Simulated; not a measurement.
Input file for the program:

Input:
```yaml
crystal:
  lattice:
    - [5.9602654454, 0.0, 0.0]
    - [0.0, 5.9602654454, 0.0]
    - [0.0, 0.0, 5.9602654454]
  atoms:
    - { symbol: W, position: [0.0, 0.0, 0.0], spin: 2.03 }
    - { symbol: W, position: [0.5, 0.5, 0.0], spin: 2.03 }
    - { symbol: W, position: [0.0, 0.5, 0.5], spin: 2.03 }
    - { symbol: W, position: [0.5, 0.0, 0.5], spin: 2.03 }
    - { symbol: S, position: [0.3593158409, 0.3593158409, 0.3593158409], spin: -0.12 }
    - { symbol: S, position: [0.8593158409, 0.1406841591, 0.6406841591], spin: -0.12 }
    - { symbol: S, position: [0.6406841591, 0.8593158409, 0.1406841591], spin: -0.12 }
    - { symbol: S, position: [0.1406841591, 0.6406841591, 0.8593158409], spin: -0.12 }
    - { symbol: S, position: [0.6406841591, 0.6406841591, 0.6406841591], spin: -0.12 }
    - { symbol: S, position: [0.1406841591, 0.8593158409, 0.3593158409], spin: -0.12 }
    - { symbol: S, position: [0.3593158409, 0.1406841591, 0.8593158409], spin: -0.12 }
    - { symbol: S, position: [0.8593158409, 0.3593158409, 0.1406841591], spin: -0.12 }
kpoints:
  mp_grid: { grid: [7, 7, 7] }
  band_path:
    path:
      - [[0.0, 0.0, 0.0], [0.0, 0.5, 0.0], [0.5, 0.5, 0.0], [0.0, 0.0, 0.0], [0.5, 0.5, 0.5], [0.0, 0.5, 0.0]]  # Γ-X-M-Γ-R-X
      - [[0.5, 0.5, 0.5], [0.5, 0.5, 0.0], [0.5, 0.0, 0.0]]  # R-M-X_1
    npoints: 16
hamiltonian:
  xc: r2scan
  pseudopotentials: { paw: { folder: ./paw }, kind: paw }
magnetization: { spin_polarized: true }
scf:
  n_extra_bands: 29
  convergence: { dr2_threshold: 0.0000000001 }
  occupations: { method: gaussian, width: 0.05 }
checkpoint: { write: metal.run }
output:
  forces: true
  stress: true
  eigenvalues: true
  cutoff_correction: 700 eV
  dos:
    e_range: [-15.0, 12.0]
    de: 0.05
    nscf_kmesh: { grid: [11, 11, 11] }
    projected: { site_lists: { cell: [S, W] } }
```

Output (shortened):

```
Pseudopotential: W, paw, valence charge 14
Pseudopotential: S, paw, valence charge 6
Functional definition: r2SCAN
Crystal: 12 atoms, lattice volume = 211.737 Å³
Basis set: ecut = 500 eV, 5449 PW (Γ), exchange–correlation on 180×180×180 points (64 copies of the dense FFT grid, shifted against one another)
Bands: 81, of which v1, the nominal top of the filled ones, is band 52 counted from 1 (51 counted from 0)
Symmetry: 24 space group operations
Space group: Pa-3 (ITA 205), of the structure as read, at distance tolerance 6.0e-5 Å
k-points: 24 of 343
Starting moments: Σ|m| = 9.08 μB on 12 of 12 sites
iter 1 solved again at ethr=1.54e-3 eV; its pass at ethr=3.10e-3 eV (dr2=1.60e0 eV) is discarded
SCF iter   1: F=—  HF=-48839.124528 eV  |F-HF|=—  |Δ(HF+E_count)|=         —  Δρ=2.57e-2 (↑2.57e-2 ↓2.15e-2)  dr2=3.45e0  dr2_τ=1.78e-1  dr2_m=2.70e-1  M=7.057 μB ∫|m|=8.041 μB  β_m=1.00  ethr=1.54e-3  ⟨swp⟩=5.1  Hψ=29555  notcnv=0  defer=1
Mixer restart at iter 1: flushing history
preconditioner: auto → Kerker (q_TF=auto, 2.423 Å⁻¹)
spin=Collinear: Kerker preconditioning applied to the charge; magnetization (m = ρ↑ − ρ↓) channel mixes plain (no charge-response kernel on spin).
SCF iter   2: F=—  HF=-48834.670860 eV  |F-HF|=—  |Δ(HF+E_count)|=    4.45e0  Δρ=1.60e-2 (↑1.60e-2 ↓1.51e-2)  dr2=1.29e0  dr2_τ=1.47e-1  dr2_m=1.62e-2  M=6.652 μB ∫|m|=7.941 μB  β_m=1.00  ethr=1.54e-3  ⟨swp⟩=4.0  Hψ=9858  notcnv=0  defer=654  κ⁻¹=1.0e0(r=1)
SCF iter   3: F=—  HF=-48837.165041 eV  |F-HF|=—  |Δ(HF+E_count)|=    2.49e0  Δρ=1.29e-2 (↑1.29e-2 ↓1.23e-2)  dr2=8.09e-1  dr2_τ=7.71e-3  dr2_m=3.00e-3  M=6.705 μB ∫|m|=7.996 μB  β_m=1.00  ethr=1.24e-3  ⟨swp⟩=1.0  Hψ=4109  notcnv=0  defer=655  κ⁻¹=1.9e-2(r=2)
SCF iter   4: F=—  HF=-48841.681564 eV  |F-HF|=—  |Δ(HF+E_count)|=    4.52e0  Δρ=7.58e-3 (↑6.85e-3 ↓7.58e-3)  dr2=4.32e-1  dr2_τ=9.85e-3  dr2_m=2.49e-3  M=6.964 μB ∫|m|=8.207 μB  β_m=1.00  ethr=7.78e-4  ⟨swp⟩=2.0  Hψ=4263  notcnv=0  defer=1000  κ⁻¹=8.2e-3(r=3)…
SCF iter   5: F=—  HF=-48842.938551 eV  |F-HF|=—  |Δ(HF+E_count)|=    1.26e0  Δρ=6.49e-3 (↑5.60e-3 ↓6.49e-3)  dr2=5.50e-1  dr2_τ=1.59e-2  dr2_m=2.37e-3  M=7.130 μB ∫|m|=8.376 μB  β_m=1.00  ethr=4.16e-4  ⟨swp⟩=2.0  Hψ=4275  notcnv=0  defer=1000  κ⁻¹=1.2e-3(r=4)…
SCF iter   6: F=—  HF=-48843.019953 eV  |F-HF|=—  |Δ(HF+E_count)|=   8.14e-2  Δρ=2.28e-3 (↑2.08e-3 ↓2.28e-3)  dr2=5.73e-2  dr2_τ=1.39e-3  dr2_m=1.12e-3  M=7.208 μB ∫|m|=8.543 μB  β_m=1.00  ethr=4.16e-4  ⟨swp⟩=3.1  Hψ=6130  notcnv=0  defer=1000  κ⁻¹=2.0e-4(r=5)…
SCF iter   7: F=—  HF=-48843.008964 eV  |F-HF|=—  |Δ(HF+E_count)|=         —  Δρ=1.56e-3 (↑1.56e-3 ↓1.38e-3)  dr2=7.34e-3  dr2_τ=4.64e-4  dr2_m=1.46e-3  M=7.306 μB ∫|m|=8.757 μB  β_m=1.00  ethr=5.51e-5  ⟨swp⟩=2.2  Hψ=6027  notcnv=0  defer=997
Mixer restart at iter 7: flushing history
SCF iter   8: F=—  HF=-48843.020218 eV  |F-HF|=—  |Δ(HF+E_count)|=   1.13e-2  Δρ=1.20e-3 (↑1.20e-3 ↓9.96e-4)  dr2=5.19e-3  dr2_τ=2.42e-4  dr2_m=5.99e-4  M=7.363 μB ∫|m|=8.877 μB  β_m=1.00  ethr=7.05e-6  ⟨swp⟩=1.9  Hψ=5673  notcnv=0  defer=997  κ⁻¹=1.0e0(r=1)
SCF iter  23: F=-48843.032114 eV  HF=-48843.032114 eV  |F-HF|=7.28e-12  |Δ(HF+E_count)|=  4.15e-10  Δρ=6.79e-8 (↑5.70e-8 ↓6.79e-8)  dr2=1.15e-11  dr2_τ=6.26e-13  dr2_m=3.20e-12  M=7.381 μB ∫|m|=8.929 μB  ethr=1.00e-12  ⟨swp⟩=12.6  Hψ=24641  notcnv=0
SCF 1 converged in 23 iterations: F = -48843.032114 eV  dr2 = 1.15e-11
Stability not checked (another_mixer)
NSCF: frozen V_eff on 114 k-points
NSCF: frozen V_eff on 76 k-points
SCF converged after 23 iterations
Magnetization: 7.3813 μB (55.6906 up, 48.3094 down)
Absolute magnetization: 8.9323 μB (∫|ρ↑−ρ↓|, with the PAW one-centre terms)
Spin contamination: 0.3555 ħ² per cell (⟨S²⟩ above its minimum at these occupations)
Per-site moments (μB) at R_I (Å): [(1.2589256477189594, 1.0098031462876127), (1.2589256477189608, 1.0098031462876127), (1.25892564771896, 1.0098031462876127), (1.258925647718961, 1.0098031462876127), (-0.06428060116763315, 1.0098031462876127), …
Free energy (F): -48843.032114 eV
Harris-Foulkes:  -48843.032114 eV  (|F-HF|=7.28e-12)
Internal energy: -48843.026816 eV  (E = F + TS)
E sigma→0 (E₀):  -48843.029465 eV
Entropy (-TS):   -0.005298 eV (-0.441 meV/atom)
Estimated correction to a cutoff of 700 eV: -0.014359 eV
Fermi energy:    11.740193 eV
--- Per-component energies (eV) ---
  E_band       = -784.711295
  E_kinetic    = 2537.714837
  E_local      = -4634.896168  (includes V_loc(G=0)·N_el)
  E_nonlocal   = 174.799307
  E_hartree    = 1766.661605
  E_xc         = -1673.494654
  E_vxc        = -1723.576333  (∫ρ·V_xc dr)
  E_paw        = -39367.206187  (= ΣΔE_a)
  E_vpaw       = -758.609473  (= ΣTr[D̂ρ^β])
  E_aug_tail   = 0.000249  (compensation charges beyond the density's cutoff)
  E_vtau       = 86.533052  (kinetic-family band-sum trace: ∫τ·v_τ [+ j·A + Jᵃ·Aᵃ] dr)
  E_ewald      = -7643.375056
  E_core_change = -3.230749  (= ΣΔE_core)
  E_smearing   = -0.005298  (= −TS)
  E_closure    =  0.000000  (closes the sum)
  Σ components = -48843.032114   (vs F -48843.032114, Δ=0.00e0)
  [band-id]    e_kinetic+e_local+e_nonlocal+2·e_hartree+e_vxc+e_vpaw+e_augmentation_tail+e_vtau = -784.711320   (vs E_band -784.711295, Δ=-2.50e-5)
--- Forces (eV/Å), atoms counted from 1 ---
  atom   1  W      0.00000000     0.00000000     0.00000000
  atom   2  W      0.00000000     0.00000000     0.00000000
  atom   3  W      0.00000000     0.00000000     0.00000000
  atom   4  W      0.00000000     0.00000000     0.00000000
  atom   5  S      0.00150920     0.00150920     0.00150920
  atom   6  S      0.00150920    -0.00150920    -0.00150920
  atom   7  S     -0.00150920     0.00150920    -0.00150920
  atom   8  S     -0.00150920    -0.00150920     0.00150920
  atom   9  S     -0.00150920    -0.00150920    -0.00150920
  atom  10  S     -0.00150920     0.00150920     0.00150920
  atom  11  S      0.00150920    -0.00150920     0.00150920
  atom  12  S      0.00150920     0.00150920    -0.00150920
  max |Σ_I F_I| component: 1.82e-17 eV/Å
--- Stress (GPa, compression-positive) ---
       -0.011971       0.000000       0.000000
        0.000000      -0.011971       0.000000
        0.000000       0.000000      -0.011971
  P = ⅓ Tr σ = -0.0120 GPa (-0.120 kbar)
--- Band table (eV; the first three rows and the last of 48) ---
  k-point 0 ↑: bands = ["-65.0925", "-65.0921", "-65.0921", "-65.0921", "-28.8676", "-28.8676", "-28.8676", "-28.8641", "-28.8537", "-28.8537", "-28.8537", "-28.8475", "-28.8475", "-28.8422", "-28.8422", "-28.8422", "-4.2289", "-2.3852", "-2.3852", "-2.3852", …
  k-point 1 ↑: bands = ["-65.0925", "-65.0921", "-65.0921", "-65.0921", "-28.8671", "-28.8670", "-28.8666", "-28.8639", "-28.8543", "-28.8537", "-28.8534", "-28.8481", "-28.8473", "-28.8432", "-28.8427", "-28.8425", "-4.1548", "-2.4844", "-2.3569", "-2.3387", …
  k-point 2 ↑: bands = ["-65.0924", "-65.0921", "-65.0921", "-65.0921", "-28.8657", "-28.8652", "-28.8639", "-28.8635", "-28.8556", "-28.8537", "-28.8527", "-28.8497", "-28.8468", "-28.8457", "-28.8441", "-28.8434", "-3.9393", "-2.7797", "-2.2826", "-2.2276", …
  k-point 23 ↓: bands = ["-64.2141", "-64.2141", "-64.2141", "-64.2141", "-27.6879", "-27.6873", "-27.6873", "-27.6870", "-27.6721", "-27.6721", "-27.6714", "-27.6714", "-27.3911", "-27.3908", "-27.3908", "-27.3908", "-2.6582", "-2.4404", "-2.3724", …
```

Cost: about 11 core-minutes (a rough figure) on shared cores.

The start of the workflow was typed in or built on a structure type; neither database checked (COD, Materials Project) lists it. It is not the phase usual at ambient conditions (space group No. 194). The cell was relaxed with r²SCAN under the symmetry of its start; its stability against distortions is not shown here. The final state is ferromagnetic, chosen from 2 collinear starts compared on coarse meshes (ties went to the first, and starts can fall back to one state), not a proven ground state. Other orbital occupations within this spin state were not tried. No Hubbard U is applied. Spin–orbit coupling is left out wherever it is not named.

Potentials: the earlier of the program's two PAW sets. The files were generated under PBE; for other functionals the program regenerates the frozen cores, and for LDA and PBEsol the local potential too.

The program is a plane-wave DFT code.
